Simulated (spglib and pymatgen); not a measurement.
## TePb in Pnma

Space group Pnma (No. 62); a = 13.934 Å, b = 4.657 Å, c = 4.588 Å, α = β = γ = 90.00°

```csv
atom,site,symmetry,x,y,z
Te,4c,.m.,0.3703,0.2500,0.0582
Pb,4c,.m.,0.1521,0.2500,0.0664
```

All Pb atoms are moved by 0.15 Å along [010], the rest is kept.

Problem. What space group results, and how do the sites split?

Solution. Orthorhombic, point group mm2 (order 4, from 8), Pearson symbol oP8. Sites in one of the equivalent settings:

Space group Pna2₁ (No. 33); a = 13.934 Å, b = 4.588 Å, c = 4.657 Å, α = 90.00°, β = 90.00°, γ = 90.00°

```
atom  site  symmetry       x       y       z
----  ----  --------  ------  ------  ------
Te      4a         1  0.3703  0.0582  0.2500
Pb      4a         1  0.1521  0.0664  0.2178
```

Structure: Materials Project mp-1079574, relaxed with DFT. Worked out with spglib and pymatgen to 0.01 Å.
